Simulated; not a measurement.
BAsO4 in space group I-4 (No. 82; B on 2d, As on 2a, O on 8g) under volume change, the unnamed program at the r²SCAN level (PAW), shape and atoms relaxed at each volume.

| V (Å³/atom) | E − E(relaxed) (meV/atom) | P (GPa) | gap on the k-mesh (eV) |
|---|---|---|---|
| 10.396 | ___ | ___ | ___ |
| 10.739 | 7.7 | 3.78 | 5.63 |
| 11.082 | 1.9 | 1.77 | 5.58 |
| 11.424 | 0.0 | 0.01 | 5.53 |
| 11.767 | ___ | ___ | ___ |
| 12.110 | 6.6 | -2.97 | 5.44 |
| 12.453 | 14.3 | -4.24 | 5.38 |

Question: Complete the blanks.

Answer: 
- 10.396, E − E(relaxed) (meV/atom): 18.2
- 10.396, P (GPa): 6.06
- 10.396, gap on the k-mesh (eV): 5.67
- 11.767, E − E(relaxed) (meV/atom): 1.7
- 11.767, P (GPa): -1.57
- 11.767, gap on the k-mesh (eV): 5.49

Question: What does a third-order Birch–Murnaghan fit give for V₀, B₀ and B′?

Answer: V₀ = 11.42 Å³/atom, B₀ = 55.8 GPa, B′ = 3.0.

Question: How does the gap respond to pressure near equilibrium?

Answer: dE_g/d ln V ≈ -1.6 eV, so dE_g/dP = −(dE_g/d ln V)/B₀ ≈ 29 meV/GPa (for the gap sampled on this mesh).

The workflow started from a Materials Project entry (that database holds measured and hypothetical structures alike); the Crystallography Open Database files this formula in space group No. 82, but the cells were not matched. Its standing as an ambient phase is unchecked. The cell was relaxed with r²SCAN under the symmetry of its start; whether a distortion lowers the energy is not shown. Spin–orbit coupling is left out wherever it is not named.

Potentials: the later of the program's two PAW sets.
